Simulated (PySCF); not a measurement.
What different calculations give for C2H5Be+ (SMILES [Be+][CH2]C)

**Molecular properties.** Highest occupied level: -13.69 eV (B3LYP/def2-TZVPD, PySCF) [1]. Highest occupied level: -12.72 eV (PBE/def2-TZVPD, PySCF) [2]. Highest occupied level: -13.84 eV (PBE0/def2-TZVPD, PySCF) [2]. Mean static polarisability: 45.0 bohr³ (B3LYP/def2-TZVPD, PySCF) [1]. Mean static polarisability: 48.3 bohr³ (PBE/def2-TZVPD, PySCF) [2]. Mean static polarisability: 44.7 bohr³ (PBE0/def2-TZVPD, PySCF) [2]. Orbital gap: 3.69 eV (B3LYP/def2-TZVPD, PySCF) [1]. Orbital gap: 2.25 eV (PBE/def2-TZVPD, PySCF) [2]. Orbital gap: 4.21 eV (PBE0/def2-TZVPD, PySCF) [2].

[1] gas phase, geometry PBE0-D3(BJ)/def2-TZVP. [2] gas phase, geometry B3LYP-D3(BJ)/def2-TZVP.

Levels differ between rows, so values are not all on one footing.
